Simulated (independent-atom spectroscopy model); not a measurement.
**Angle-resolved photoemission from 0.54 nm CuO on Si**

Calculated: angle-resolved photoelectron peak ratio of a uniform film on a substrate, with effective attenuation lengths from TPP-2M inelastic mean free paths (nominal band gaps) corrected for elastic scattering by the single-scattering albedo, Dirac-Hartree-Slater cross sections, magic-angle geometry in the dipole approximation. Angles are from the surface normal. Film CuO (6.1 g/cm³) on Si (2.33 g/cm³), photon energy 1486.7 eV, peaks Cu 2p3/2 (film) and Si 2s (substrate).

Attenuation lengths: 0.948 nm for the film peak in the film, 1.99 nm for the substrate peak in the film and 2.75 nm in the substrate.

The ratio is R = R∞·[1 − exp(−d/(L_f cos θ))]/exp(−d/(L_s cos θ)), with L_f and L_s the first two lengths and R∞ = 5.549 the ratio of the bulk signals, which holds the third.

```
emission angle (°)  film/substrate ratio
                 0                  3.16
                10                  3.21
                20                  3.37
                30                  3.66
                40                  4.15
                45                  4.51
                50                  4.98
                55                  5.61
```
